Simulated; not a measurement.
**Property card for two-dimensional C$_{2}$Si**

C₂Si:
```yaml
crystal:
  lattice:
    - [4.40911, 0.00000, 0.00000]
    - [0.00000, 4.40911, 0.00000]
    - [0.00000, 0.00000, 29.00000]
  atoms:
    - { symbol: Si, position: [0.00000, 0.00000, 0.50000] }
    - { symbol: Si, position: [0.50000, 0.50000, 0.50000] }
    - { symbol: C, position: [0.10907, 0.60907, 0.52283] }
    - { symbol: C, position: [0.89093, 0.39093, 0.52283] }
    - { symbol: C, position: [0.60907, 0.89093, 0.47717] }
    - { symbol: C, position: [0.39093, 0.10907, 0.47717] }
```
Free-standing layer in the xy plane with vacuum along z and no interaction between images.

Method: PBE (plane waves, PAW). Lattice and atoms are relaxed at this level; other levels are named.

Structure:

| Quantity | Result |
|---|---|
| In-plane lattice | a = 4.409 Å |
| Distance between the outermost nuclei | 1.32 Å |

Electronic structure:

| Property | Result |
|---|---|
| Band gap | 1.39 eV (indirect) |
| Valence-band maximum | at M |
| Conduction-band minimum | on the M–Γ line, 53 % of the way from M |
| Ionisation potential (Kohn–Sham) | 5.28 eV |
| Electron affinity (Kohn–Sham) | 3.90 eV |
| Electron effective mass along x or y (not a principal axis; lighter along M–Γ, heavier across it), in the valley on the M–Γ line, 53 % of the way from M | 0.89 mₑ |
| Hole effective mass along x or y (the two bands, degenerate at M, differ along the diagonals), in the valley at M | band 1: 0.29 mₑ; band 2: 0.29 mₑ |

Space group P-42_1m (buckled pentagonal (penta-graphene)-type). The layer was typed in or built on a layer type; whether it exists free-standing was not checked. The cell was relaxed with PBE under the symmetry of its start; whether a distortion lowers the energy is not shown.

Potentials: the later of the program's two PAW sets.
